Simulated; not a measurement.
Is this NaAu stable against decomposition?

These are results of DFT PBE, scalar-relativistic, plane waves, PAW, not measurements. Settings: cutoff 420 eV, Γ-centred meshes spaced at most about 0.3 Å⁻¹, and about 0.25 Å⁻¹ or finer for metals (2π included), Gaussian smearing. No spin polarisation.

The zero of energy is the elements' standard structures at the same level; no fitted shifts are applied.

These are static total energies at zero pressure. Spin–orbit coupling, which can matter for Au, is left out.

The competitors are the elements and 3 reference phases of this chemical system (from databases or known types: Na2Au, NaAu, NaAu2), relaxed at the same level; other known phases may be missing.

The candidate was reached from: MgSn type (R-3m).

```cif
data_structure
_symmetry_space_group_name_H-M 'P 1'
_symmetry_Int_Tables_number 1
_cell_length_a 5.2744
_cell_length_b 5.2744
_cell_length_c 5.2744
_cell_angle_alpha 33.754
_cell_angle_beta 33.754
_cell_angle_gamma 33.754
_cell_volume 40.36
loop_
_atom_site_label
_atom_site_type_symbol
_atom_site_fract_x
_atom_site_fract_y
_atom_site_fract_z
_atom_site_occupancy
Na1 Na 0.00000 0.00000 0.00000 1
Au1 Au 0.50000 0.50000 0.50000 1
```

The lowest competing mixture at this composition:

```csv
phase,space group,source,share of atoms,ΔE_f (eV/atom)
NaAu2,Fd-3m (No. 227),Materials Project,0.5000,-0.374
Na2Au,I4/mcm (No. 140),Materials Project,0.5000,-0.285
```

Q: What are the hull's energy here, the candidate's formation energy and its margin?

A: The hull lies at -0.330 eV/atom, the weighted sum of the last column. The candidate has -0.140 eV/atom, which is 190 meV/atom above it (189 meV/atom from unrounded values). The candidate matches no cell in the subsets of the Crystallography Open Database and the Materials Project at hand. It is metastable at best. Whether it is a true minimum wasn't tested by phonons. It has the CuPt (L1_1) type.
